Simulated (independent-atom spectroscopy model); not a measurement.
**Angle-resolved photoemission from 0.39 nm Ga₂O₃ on Si**

Simulated: angle-resolved photoelectron peak ratio of a uniform film on a substrate, with effective attenuation lengths from TPP-2M inelastic mean free paths (nominal band gaps) corrected for elastic scattering by the single-scattering albedo, Dirac-Hartree-Slater cross sections, magic-angle geometry in the dipole approximation. Angles are from the surface normal. Film Ga₂O₃ (5.21 g/cm³) on Si (2.33 g/cm³), photon energy 9251.7 eV, peaks Ga 2s (film) and Si 1s (substrate).

Attenuation lengths: 10.2 nm for the film peak in the film, 9.57 nm for the substrate peak in the film and 12.1 nm in the substrate.

The ratio is R = R∞·[1 − exp(−d/(L_f cos θ))]/exp(−d/(L_s cos θ)), with L_f and L_s the first two lengths and R∞ = 0.6774 the ratio of the bulk signals, which holds the third.

```
emission angle (°)  film/substrate ratio
                 0                0.0265
                10                0.0269
                20                0.0283
                30                0.0307
                40                0.0349
                45                0.0379
                50                0.0418
                55                0.0470
```
